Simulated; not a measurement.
ZnO:
```cif
data_O4Zn4
_chemical_formula_sum 'Zn4 O4'
_space_group_name_H-M_alt 'Fm-3m'
_space_group_IT_number 225
_space_group_name_Hall '-F 4 2 3'
_cell_length_a 4.32992
_cell_length_b 4.32992
_cell_length_c 4.32992
_cell_angle_alpha 90.000
_cell_angle_beta 90.000
_cell_angle_gamma 90.000
loop_
_atom_site_label
_atom_site_type_symbol
_atom_site_symmetry_multiplicity
_atom_site_Wyckoff_symbol
_atom_site_fract_x
_atom_site_fract_y
_atom_site_fract_z
_atom_site_occupancy
Zn1 Zn 4 b 0.50000 0.50000 0.50000 1
O1 O 4 a 0.00000 0.00000 0.00000 1
```
(The calculation used a cell of 2 atoms; values per cell refer to that cell.)

Relaxed with PBE.

Question: Give the optical modes at the zone centre with their infrared and Raman activity from DFPT, plane-wave PAW PBE.

Answer: Transverse frequencies, without the LO–TO term; a row sums one degenerate level.

```csv
ω (cm⁻¹),degeneracy,IR ((D/Å)²/amu),Raman (Å⁴/amu),activity,symmetry
204,3,32.06,0,IR,T1u
```

Question: How high does the top mode go among those that the LO–TO term moves?

Answer: 494 cm⁻¹ for q along x.

This is a known high-pressure phase of the composition, computed here at zero pressure and temperature. The cell was relaxed with PBE under the symmetry of its start; phonons on a q-mesh show no instability.

Potentials: the later of the program's two PAW sets.
